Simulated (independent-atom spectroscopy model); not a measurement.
**Ion backscattering of TbCoSi**

Material: TbCoSi, density 7.755 g/cm³ (from a DFT-relaxed cell). Calculated for a thin film: kinematic factor at the mean atomic weight, Rutherford cross section in the laboratory frame with L'Ecuyer screening, area = atoms × cross section. Energy loss, isotope splitting and nuclear resonances are left out, resolution is ideal, and atoms about as light as the ion give no peak.

Conditions: 1 MeV ⁴He ions, scattering angle 150°.

```
energy (keV)  assignment  relative intensity  kinematic factor  cross section (b/sr)
         585          Si                 4.6            0.5852                  1.12
         776          Co                17.4            0.7758                  4.27
         910          Tb               100.0            0.9103                  24.5
```
